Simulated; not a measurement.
TePb:
```
CELL_PARAMETERS angstrom
      0.00000     3.28437     3.28437
      3.28437     0.00000     3.28437
      3.28437     3.28437     0.00000
ATOMIC_POSITIONS crystal
  Pb 0.50000 0.50000 0.50000
  Te 0.00000 0.00000 0.00000
```

Relaxed with PBE. Special points in fractions of this cell's reciprocal vectors: Γ (0.000, 0.000, 0.000); X (0.500, 0.000, 0.500); U (0.625, 0.250, 0.625); K (0.375, 0.375, 0.750); L (0.500, 0.500, 0.500); W (0.500, 0.250, 0.750).

List the band energies nearest the valence-band maximum at these points for the unnamed program at the PBE level (PAW).

In eV from the valence-band maximum; about four levels below and three above (degenerate sets whole), none deeper than 8.9 eV; points with the same levels are listed once.

```tsv
k	below	above
Γ	-5.71 -1.16 -1.16 -1.16	4.02 4.02 4.02
X	-7.20 -4.12 -2.52 -2.52	3.51 5.30 5.30
U	-7.78 -3.76 -2.05 -1.88	3.53 3.73 5.22
L	-8.33 -0.74 -0.74 0.00	0.83 1.39 1.39
W	-7.80 -3.44 -3.44 -0.28	1.73 5.20 5.20
```

Space group Fm-3m (rock salt). Symmetry was held in the PBE relaxation. The volume moved by -29 % from the start of the relaxation. Scalar-relativistic: spin–orbit coupling is off unless named, which matters more the heavier the elements.

Potentials: the later of the program's two PAW sets.
